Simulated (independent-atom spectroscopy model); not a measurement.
# X-ray reflectivity of Bi₂Se₃ / MgO

Simulated: specular X-ray reflectivity by Parratt recursion with Névot-Croce roughness and Henke factors; no beam divergence or background; θ is the grazing angle of incidence, not 2θ. Photon energy 8047.8 eV; layers from the top.

```csv
layer,density (g/cm³),thickness (nm),roughness of its top (nm)
Bi₂Se₃,6.37,8.79,0.13
MgO,3.58,substrate,0.59
```

| θ (°) | log₁₀ R |
| --- | --- |
| 0.1 | -0.02 |
| 0.15 | -0.04 |
| 0.2 | -0.06 |
| 0.25 | -0.09 |
| 0.3 | -0.37 |
| 0.35 | -0.65 |
| 0.4 | -0.94 |
| 0.45 | -1.28 |
| 0.5 | -1.66 |
| 0.55 | -2.07 |
| 0.6 | -2.39 |
| 0.65 | -2.49 |
| 0.7 | -2.47 |
| 0.75 | -2.47 |
| 0.8 | -2.52 |
| 0.85 | -2.63 |
| 0.9 | -2.80 |
| 0.95 | -3.00 |
| 1 | -3.22 |
| 1.05 | -3.40 |
| 1.1 | -3.47 |
| 1.15 | -3.45 |
| 1.2 | -3.42 |
| 1.25 | -3.43 |
| 1.3 | -3.47 |
| 1.35 | -3.56 |
| 1.4 | -3.68 |
| 1.45 | -3.82 |
| 1.5 | -3.96 |
| 1.55 | -4.05 |
| 1.6 | -4.08 |
| 1.65 | -4.08 |
| 1.7 | -4.07 |
| 1.75 | -4.08 |
| 1.8 | -4.12 |
| 1.85 | -4.19 |
| 1.9 | -4.28 |
| 1.95 | -4.38 |
| 2 | -4.46 |
| 2.05 | -4.52 |

The reflectivity stays below one half from 0.3° on. Away from its ends the grid shows 2 minima deeper than 0.02 in log₁₀ R, and log₁₀ R is -4.5 at 2.05°.
